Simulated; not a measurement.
Input file for the program:

Input:
```yaml
crystal:
  lattice:
    - [0.0, 3.2047668206, 3.2047668206]
    - [3.2047668206, 0.0, 3.2047668206]
    - [3.2047668206, 3.2047668206, 0.0]
  atoms:
    - { symbol: Sn, position: [0.0, 0.0, 0.0] }
    - { symbol: Te, position: [0.5, 0.5, 0.5] }
kpoints:
  mp_grid: { grid: [8, 8, 8] }
  band_path:
    path:
      - [[0.0, 0.0, 0.0], [0.5, 0.0, 0.5], [0.625, 0.25, 0.625]]  # Γ-X-U
      - [[0.375, 0.375, 0.75], [0.0, 0.0, 0.0], [0.5, 0.5, 0.5], [0.5, 0.25, 0.75], [0.5, 0.0, 0.5]]  # K-Γ-L-W-X
      - [VBM, CBM]
    npoints: 18
basis: { xc_grid: 2 }
hamiltonian:
  xc: pbe
  pseudopotentials: { paw: { folder: ./paw }, kind: paw }
scf:
  n_extra_bands: 8
  convergence: { dr2_threshold: 0.0000000001 }
  occupations: { method: fixed }
checkpoint: { write: static.run }
output:
  forces: true
  stress: true
  eigenvalues: true
  cutoff_correction: 700 eV
  dos:
    e_range: [-15.0, 12.0]
    de: 0.05
    nscf_kmesh: { grid: [11, 11, 11] }
    projected: { site_lists: { cell: [Sn, Te] } }
```

Output (shortened):

```
Pseudopotential: Sn, paw, valence charge 14
Pseudopotential: Te, paw, valence charge 16
Functional definition: PBE
Crystal: 2 atoms, lattice volume = 65.829 Å³
Basis set: ecut = 420 eV, 1243 PW (Γ), exchange–correlation on 64×64×64 points (8 copies of the dense FFT grid, shifted against one another)
Bands: 23, of which v1, the nominal top of the filled ones, is band 15 counted from 1 (14 counted from 0)
Symmetry: 48 space group operations
Space group: Fm-3m (ITA 225), of the structure as read, at distance tolerance 4.0e-5 Å
k-points: 29 of 512
SCF iter   1: F=—  HF=-13004.918807 eV  |F-HF|=—  |Δ(HF+E_count)|=         —  Δρ=1.14e-2  dr2=1.05e-1  ethr=3.10e-3  ⟨swp⟩=4.9  Hψ=2693  notcnv=0  defer=160
preconditioner: auto → none
SCF iter   2: F=—  HF=-13004.914262 eV  |F-HF|=—  |Δ(HF+E_count)|=   4.55e-3  Δρ=5.37e-3  dr2=1.50e-2  ethr=3.50e-4  ⟨swp⟩=2.4  Hψ=983  notcnv=0  defer=165
SCF iter   3: F=—  HF=-13004.918344 eV  |F-HF|=—  |Δ(HF+E_count)|=   4.08e-3  Δρ=2.20e-3  dr2=4.42e-3  ethr=5.00e-5  ⟨swp⟩=2.7  Hψ=1107  notcnv=0  defer=164
SCF iter   4: F=—  HF=-13004.918340 eV  |F-HF|=—  |Δ(HF+E_count)|=   4.76e-6  Δρ=4.39e-4  dr2=8.06e-5  ethr=1.47e-5  ⟨swp⟩=2.6  Hψ=806  notcnv=0  defer=167
SCF iter   5: F=—  HF=-13004.918380 eV  |F-HF|=—  |Δ(HF+E_count)|=   4.02e-5  Δρ=5.36e-5  dr2=1.10e-6  ethr=2.69e-7  ⟨swp⟩=2.2  Hψ=964  notcnv=0  defer=164
SCF iter   6: F=—  HF=-13004.918381 eV  |F-HF|=—  |Δ(HF+E_count)|=   8.21e-7  Δρ=1.76e-5  dr2=1.04e-7  ethr=3.67e-9  ⟨swp⟩=2.0  Hψ=971  notcnv=0  defer=151
SCF iter   7: F=—  HF=-13004.918381 eV  |F-HF|=—  |Δ(HF+E_count)|=   1.45e-7  Δρ=3.97e-6  dr2=1.03e-8  ethr=3.45e-10  ⟨swp⟩=2.0  Hψ=1007  notcnv=0  defer=152
SCF iter   8: F=-13004.918381 eV  HF=-13004.918381 eV  |F-HF|=2.91e-11  |Δ(HF+E_count)|=   5.02e-9  Δρ=2.09e-7  dr2=2.36e-11  ethr=1.00e-12  ⟨swp⟩=14.1  Hψ=5842  notcnv=0
SCF 1 converged in 8 iterations: F = -13004.918381 eV  dr2 = 2.36e-11
NSCF: frozen V_eff on 16 k-points
NSCF: frozen V_eff on 16 k-points
NSCF: frozen V_eff on 16 k-points
NSCF: frozen V_eff on 9 k-points
NSCF: frozen V_eff on 8 k-points
NSCF: frozen V_eff on 13 k-points
NSCF: frozen V_eff on 10 k-points
NSCF: frozen V_eff on 6 k-points
NSCF: frozen V_eff on 5 k-points
NSCF: frozen V_eff on 3 k-points
NSCF: frozen V_eff on 129 k-points
NSCF: frozen V_eff on 56 k-points
SCF converged after 8 iterations
Free energy (F): -13004.918381 eV
Harris-Foulkes:  -13004.918381 eV  (|F-HF|=2.91e-11)
Internal energy: -13004.918381 eV  (E = F + TS)
E sigma→0 (E₀):  -13004.918381 eV
Estimated correction to a cutoff of 700 eV: -0.001291 eV
Fermi energy:    8.943629 eV
--- Per-component energies (eV) ---
  E_band       = -372.158112
  E_kinetic    = 337.361423
  E_local      = -2758.139800  (includes V_loc(G=0)·N_el)
  E_nonlocal   = 211.052031
  E_hartree    = 1368.259700
  E_xc         = -247.597050
  E_vxc        = -180.990763  (∫ρ·V_xc dr)
  E_paw        = -9039.582839  (= ΣΔE_a)
  E_vpaw       = -717.960596  (= ΣTr[D̂ρ^β])
  E_aug_tail   = 0.000388  (compensation charges beyond the density's cutoff)
  E_ewald      = -2876.272233
  E_smearing   =  0.000000  (= −TS)
  E_closure    = 0.000000  (closes the sum)
  Σ components = -13004.918381   (vs F -13004.918381, Δ=0.00e0)
  [band-id]    e_kinetic+e_local+e_nonlocal+2·e_hartree+e_vxc+e_vpaw+e_augmentation_tail = -372.157919   (vs E_band -372.158112, Δ=1.93e-4)
--- Forces (eV/Å), atoms counted from 1 ---
  atom   1  Sn     0.00000000     0.00000000     0.00000000
  atom   2  Te     0.00000000     0.00000000     0.00000000
  max |Σ_I F_I| component: 0.0 eV/Å
--- Stress (GPa, compression-positive) ---
        0.064145       0.000000       0.000000
        0.000000       0.064145       0.000000
        0.000000       0.000000       0.064145
  P = ⅓ Tr σ = 0.0641 GPa (0.641 kbar)
--- Band table (eV; the first three rows and the last of 29) ---
  k-point 0: bands = ["-27.9680", "-27.9680", "-27.9650", "-27.9650", "-27.9650", "-12.9419", "-12.9419", "-12.9400", "-12.9400", "-12.9400", "-3.4883", "4.0748", "6.9432", "6.9432", "6.9432", "12.1913", "12.1913", "12.1913", "13.8120", "13.8120", "13.8120", …
  k-point 1: bands = ["-27.9680", "-27.9680", "-27.9650", "-27.9649", "-27.9649", "-12.9426", "-12.9426", "-12.9398", "-12.9393", "-12.9393", "-3.3670", "3.4893", "6.9662", "6.9662", "7.3412", "11.5687", "11.5687", "11.5775", "13.7492", "14.1209", "14.1209", …
  k-point 2: bands = ["-27.9680", "-27.9680", "-27.9649", "-27.9648", "-27.9648", "-12.9443", "-12.9443", "-12.9394", "-12.9373", "-12.9373", "-3.0277", "2.3640", "7.0476", "7.0476", "7.9596", "10.5348", "10.5348", "10.5419", "14.1408", "14.9821", "14.9821", …
  k-point 28: bands = ["-27.9682", "-27.9677", "-27.9647", "-27.9647", "-27.9641", "-12.9513", "-12.9423", "-12.9374", "-12.9374", "-12.9315", "-1.9986", "1.7384", "4.4361", "4.4361", "8.1303", "9.7996", "13.5423", "13.5423", "14.8288", "14.8288", "19.1692", …
```

Cost: around 16 core-seconds (rough) on shared cores.

Symmetry was held in the PBE relaxation. Scalar-relativistic: spin–orbit coupling is off unless named, which matters more the heavier the elements.

Potentials: the earlier of the program's two PAW sets.

The program is a plane-wave DFT code.
